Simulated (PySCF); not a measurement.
A molecule has these computed properties:

```
Item                                                                                                    Value
-------------------------------------------------------------------------------------------------  ----------
mean static polarisability (M06-2X/def2-TZVPD, PySCF; gas phase, geometry B3LYP-D3(BJ)/def2-TZVP)  42.6 bohr³
dipole moment (HF/def2-TZVPD, PySCF; gas phase, geometry PBE-D3(BJ)/def2-TZVP)                        10.08 D
orbital gap (PBE/def2-TZVPD, PySCF; gas phase, geometry PBE-D3(BJ)/def2-TZVP)                         1.17 eV
mean static polarisability (PBE/def2-TZVPD, PySCF; gas phase, geometry B3LYP-D3(BJ)/def2-TZVP)     48.8 bohr³
highest occupied level (M06-2X/def2-TZVPD, PySCF; gas phase, geometry B3LYP-D3(BJ)/def2-TZVP)        -8.37 eV
highest occupied level (HF/def2-TZVPD, PySCF; gas phase, geometry PBE-D3(BJ)/def2-TZVP)             -10.31 eV
dipole moment (M06-2X/def2-TZVPD, PySCF; gas phase, geometry B3LYP-D3(BJ)/def2-TZVP)                   8.56 D
mean static polarisability (PBE/def2-TZVPD, PySCF; gas phase, geometry PBE-D3(BJ)/def2-TZVP)       49.4 bohr³
orbital gap (HF/def2-TZVPD, PySCF; gas phase, geometry PBE-D3(BJ)/def2-TZVP)                          8.72 eV
```

Problem. To which candidate do these values belong?
(A) HCl2HfO+ (SMILES [OH][Hf+]([Cl])[Cl])
(B) HfO2 (SMILES [O]=[Hf]=[O])
(C) HBeFO (SMILES [OH][Be][F])
(D) HfO (SMILES [O]=[Hf])

Solution. B, HfO2 (SMILES [O]=[Hf]=[O]). The others differ: HBeFO (SMILES [OH][Be][F]) has orbital gap 6.51 eV (PBE/def2-TZVPD, PySCF; gas phase, geometry TPSSh-D3(BJ)/def2-TZVP) and highest occupied level -11.36 eV (M06-2X/def2-TZVPD, PySCF; gas phase, geometry TPSSh-D3(BJ)/def2-TZVP); HfO (SMILES [O]=[Hf]) has dipole moment 3.48 D (M06-2X/def2-TZVPD, PySCF; gas phase, geometry PBE0-D3(BJ)/def2-TZVPD) and dipole moment 4.12 D (HF/def2-TZVPD, PySCF; gas phase, geometry B3LYP-D3(BJ)/def2-TZVPD); HCl2HfO+ (SMILES [OH][Hf+]([Cl])[Cl]) has orbital gap 3.59 eV (PBE/def2-TZVPD, PySCF; gas phase, geometry PBE-D3(BJ)/def2-SVP) and highest occupied level -17.35 eV (HF/def2-TZVPD, PySCF; gas phase, geometry PBE-D3(BJ)/def2-SVP).
